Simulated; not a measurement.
One crystal and one scan (energy against volume) at two levels, PBEsol (plane waves to 420 eV, PAW, scalar-relativistic) and PBE (plane waves to 420 eV, PAW, scalar-relativistic), each from its own relaxed cell and on its own mesh. The cell shown is that of PBEsol.

hypothetical Ru (simple cubic)

```
CELL_PARAMETERS angstrom
      2.48022     0.00000     0.00000
      0.00000     2.48022     0.00000
      0.00000     0.00000     2.48022
ATOMIC_POSITIONS crystal
  Ru 0.00000 0.00000 0.00000
```

Equation-of-state scan: isotropic scaling of the cell above, V₀ being its volume. Symmetry pins the atoms to their sites.

E stands for the smeared free energy. Ru is run without spin polarisation. Ru was placed on the given prototype; in this space group it isn't among the measured cells at hand, so it is a hypothetical phase, unless it forms under other conditions; the measured ambient cells at hand have space group No. 194. Ru was relaxed with its symmetry unable to fall. Percentages come from the unrounded values. Both scans cover V/V₀ from 0.940 to 1.060.

Results of PBEsol:

Lattice constant a (Å): 2.480
Pressure at the smallest volume (GPa): 17.7
Energy cost of the largest compression (meV/atom): 48
Energy cost of the largest expansion (meV/atom): 38
Bulk modulus B₀ (third-order Birch-Murnaghan fit) (GPa): 247.5
Pressure for 5 % compression (fit) (GPa): 14.3

Task: Estimate the PBE values.

Result: 
| quantity | PBE | PBEsol − PBE |
|---|---|---|
| Lattice constant a (Å) | 2.511 | -0.031 (-1.2 %) |
| Pressure at the smallest volume (GPa) | 15.8 | +1.9 (+12 %) |
| Energy cost of the largest compression (meV/atom) | 44 | +4 (+8 %) |
| Energy cost of the largest expansion (meV/atom) | 35 | +3 (+8 %) |
| Bulk modulus B₀ (third-order Birch-Murnaghan fit) (GPa) | 220.6 | +26.9 (+12 %) |
| Pressure for 5 % compression (fit) (GPa) | 12.8 | +1.5 (+12 %) |

PBEsol gives the higher value for: pressure at the smallest volume; energy cost of the largest compression; energy cost of the largest expansion; bulk modulus B₀; pressure for 5 % compression. PBEsol gives the lower value for: lattice constant a.

(Under strain, the slope of the energy per volume gives the stress and its curvature an elastic modulus.)
